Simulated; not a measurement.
# Calculated 209Bi NMR of the central transition for Bi2Te2Pb4S5

Cell: a COD entry (perhaps calculated rather than measured), taken as it stands.

```cif
data_Bi2Te2Pb4S5
_symmetry_space_group_name_H-M 'R-3m:H'
_symmetry_Int_Tables_number 166
_cell_length_a 4.2448
_cell_length_b 4.2448
_cell_length_c 71.4594
_cell_angle_alpha 90.000
_cell_angle_beta 90.000
_cell_angle_gamma 120.000
loop_
_atom_site_label
_atom_site_type_symbol
_atom_site_symmetry_multiplicity
_atom_site_Wyckoff_symbol
_atom_site_fract_x
_atom_site_fract_y
_atom_site_fract_z
Bi Bi 6 c 0.0000 0.0000 0.5463
Te Te 6 c 0.0000 0.0000 0.8546
Pb5 Pb 6 c 0.0000 0.0000 0.9281
Pb7 Pb 6 c 0.0000 0.0000 0.3094
S9 S 6 c 0.0000 0.0000 0.2377
S11 S 6 c 0.0000 0.0000 0.6188
S13 S 3 a 0.0000 0.0000 0.0000
```

One atom of each set is listed; the run and its k-mesh use a cell of 13 atoms with edges of 23.95, 23.95, 23.95 Å.

Level of theory: DFT, PBE, plane waves and PAW, scalar-relativistic, 420 eV cutoff, Γ-centred 8×8×8 k-points, Fermi–Dirac smearing 0.02 eV.

209Bi has I = 9/2 and Q = -516.0 mb (Pyykkö 2018); at 16.4 T its Larmor frequency is ν₀ = 114.2 MHz (from the bare nuclear moment; shielding lowers the observed one by a per cent or two). Only the quadrupole interaction is simulated: positions count from each site's isotropic chemical shift, and J coupling is left out, as are shift anisotropy and dipolar coupling, which fast spinning averages.

Task: Simulate the second-order pattern (fast magic-angle spinning, Gaussian broadening 0.02 kHz) of site Bi (3 S at 3.02 Å, 3 Te at 3.04 Å).

Result: The calculation gives C_Q = 6.53 MHz and η = 0.00, so ν_Q = 0.272 MHz and the centre of gravity lies at -4.54 ppm (-0.518 kHz).

| offset (kHz) | height |
| --- | --- |
| -1.350 | 0 |
| -1.319 | 0 |
| -1.287 | 3 |
| -1.255 | 4 |
| -1.224 | 4 |
| -1.192 | 4 |
| -1.160 | 4 |
| -1.128 | 5 |
| -1.097 | 5 |
| -1.065 | 5 |
| -1.033 | 5 |
| -1.002 | 5 |
| -0.970 | 5 |
| -0.938 | 5 |
| -0.906 | 5 |
| -0.875 | 6 |
| -0.843 | 6 |
| -0.811 | 72 |
| -0.779 | 67 |
| -0.748 | 46 |
| -0.716 | 40 |
| -0.684 | 35 |
| -0.653 | 34 |
| -0.621 | 32 |
| -0.589 | 32 |
| -0.557 | 31 |
| -0.526 | 31 |
| -0.494 | 31 |
| -0.462 | 32 |
| -0.431 | 33 |
| -0.399 | 34 |
| -0.367 | 35 |
| -0.335 | 38 |
| -0.304 | 42 |
| -0.272 | 48 |
| -0.240 | 59 |
| -0.209 | 100 |
| -0.177 | 66 |
| -0.145 | 0 |
| -0.113 | 0 |

An axis of threefold or higher order runs through Bi, so V_zz lies along it and η is zero.

Spin–orbit coupling is left out, which by the program's warning shifts gradients at and beside heavy atoms such as Bi by some per cent, and by up to a factor of two. Newer work puts Q(²⁰⁹Bi) near −420 mb, which would lower these couplings by about a fifth. With a gap of 0.4 eV on this mesh, small gradients can still move by 0.1 × 10²¹ V/m² or more as the k-mesh gets denser.

The run took 5 min of wall time (5 min of CPU time) and 1.6 GiB at its peak, on 1 thread of Arm Neoverse N1 (aarch64; 8 cores open to the job, memory cap 3.0 GiB, no GPU), a shared host with a load of 0.6 a core.
